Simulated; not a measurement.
## SnSe2 at a changed volume — ¹¹⁹Sn Mössbauer parameters

Cell: a COD entry, relaxed with PBE at fixed cell and then changed (volume scaled by 1.06, ions relaxed).

```cif
data_structure
_symmetry_space_group_name_H-M 'P 1'
_symmetry_Int_Tables_number 1
_cell_length_a 3.8857
_cell_length_b 3.8857
_cell_length_c 6.2563
_cell_angle_alpha 90.000
_cell_angle_beta 90.000
_cell_angle_gamma 120.000
_cell_volume 81.81
loop_
_atom_site_label
_atom_site_type_symbol
_atom_site_fract_x
_atom_site_fract_y
_atom_site_fract_z
_atom_site_occupancy
Sn1 Sn 0.00000 0.00000 0.00000 1
Se2 Se 0.33333 0.66667 0.25330 1
Se3 Se 0.66667 0.33333 0.74670 1
```

Atoms are numbered from 1 in the order listed; like atoms form one site, named after its first atom.

The numbers come from a DFT calculation (PBE, plane waves and PAW, scalar-relativistic, 420 eV cutoff, Γ-centred 13×13×7 k-points, Fermi–Dirac smearing 0.02 eV).

Isomer shifts (against SnO₂) follow from the electron density at the nucleus, δ = α(ρ − ρ₀), with α = 0.099 mm s⁻¹ a₀³ and ρ₀ = 183191.44 a₀⁻³ from a line fitted to 8 measured compounds at this level of theory (rms miss 0.12 mm/s). ΔE_Q = ½eQV_zz(1 + η²/3)^½ with Q = -0.132 b for the 23.9 keV state.

Question: Where do the absorption lines lie?

Answer: Sn (1 atom a cell): δ = 1.40, |ΔE_Q| = 0.01 mm/s, a single line at 1.40 mm/s.

Without spin–orbit coupling (the program notes it for Sn) the gradients can shift by some per cent, and by up to a factor of two, as the program warns.

The run behind this (3 atoms in its input) took 51 s (wall time) on one thread of Arm Neoverse V2, with a peak memory of 0.55 GiB. The command was `dft run input.yaml --threads 1 --pin off --max-ram 3072MiB --backend cpu --events-out ev --progress --plain --runs-dir out`. The host was shared, so the time is rough. The program was a development build.
